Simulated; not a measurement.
According to PBEsol in a plane-wave PAW code, Ga in the orthorhombic phase (Cmcm; Ga on 8g) relaxes to a = 7.654 Å, b = 4.570 Å, c = 4.545 Å.

Electronic character: metallic (no gap). Gap from PBEsol with spin–orbit coupling: none (metallic).

An equation-of-state fit gives a bulk modulus of 51.0 GPa. The elastic constants imply a Debye temperature near 277 K. The highest mode at Γ lies at 7.28 THz.

The workflow started from a Materials Project entry (that database holds measured and hypothetical structures alike); the Crystallography Open Database files this formula in space group No. 63, but the cells were not matched. It is not the phase usual at ambient conditions (space group No. 64). Symmetry was held in the PBEsol relaxation; its stability against distortions is not shown here. As this level gives no gap, shear constants depend on the k-mesh and smearing (Fermi–Dirac, 0.1 eV here). As this level gives no gap, phonon frequencies hold no LO–TO term and depend on the k-mesh and smearing (Fermi–Dirac, 0.1 eV here). Axis ratios of metals converge slowly with the k-mesh, so a and c are less sure than the volume. Scalar-relativistic: spin–orbit coupling is off unless named, which matters more the heavier the elements.

Potentials: the earlier of the program's two PAW sets. The files were generated under PBE; for other functionals the program regenerates the frozen cores, and for LDA and PBEsol the local potential too.
